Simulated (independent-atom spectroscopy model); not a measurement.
# X-ray reflectivity of TiO₂ / WS₂ / Zr / MgO

Calculated: specular X-ray reflectivity by Parratt recursion with Névot-Croce roughness and Henke factors; no beam divergence or background; θ is the grazing angle of incidence, not 2θ. Photon energy 8047.8 eV; layers from the top.

```csv
layer,density (g/cm³),thickness (nm),roughness of its top (nm)
TiO₂,3.78,2.01,0.67
WS₂,6.92,2.09,0.67
Zr,6.2,5.28,0.33
MgO,3.58,substrate,0.88
```

```
θ (°)  log₁₀ R
  0.1    -0.02
 0.15    -0.03
  0.2    -0.04
 0.25    -0.06
  0.3    -0.28
 0.35    -0.54
  0.4    -0.85
 0.45    -1.23
  0.5    -1.69
 0.55    -2.22
  0.6    -2.73
 0.65    -2.88
  0.7    -2.82
 0.75    -2.83
  0.8    -2.94
 0.85    -3.15
  0.9    -3.45
 0.95    -3.90
    1    -4.63
 1.05    -6.88
  1.1    -5.06
 1.15    -4.71
  1.2    -4.67
 1.25    -4.80
  1.3    -5.05
 1.35    -5.35
  1.4    -5.39
 1.45    -5.19
  1.5    -5.03
 1.55    -4.95
  1.6    -4.94
 1.65    -5.00
  1.7    -5.11
 1.75    -5.26
  1.8    -5.43
 1.85    -5.60
  1.9    -5.75
 1.95    -5.86
    2    -5.95
 2.05    -6.05
  2.1    -6.16
 2.15    -6.31
  2.2    -6.48
 2.25    -6.67
  2.3    -6.84
 2.35    -6.97
  2.4    -7.04
 2.45    -7.08
  2.5    -7.12
 2.55    -7.16
  2.6    -7.22
 2.65    -7.30
  2.7    -7.40
 2.75    -7.50
  2.8    -7.62
 2.85    -7.75
  2.9    -7.88
 2.95    -8.03
    3    -8.18
 3.05    -8.34
```

The reflectivity stays below one half from 0.35° on. Away from its ends the grid shows 3 minima deeper than 0.02 in log₁₀ R, and log₁₀ R is -8.3 at 3.05°.
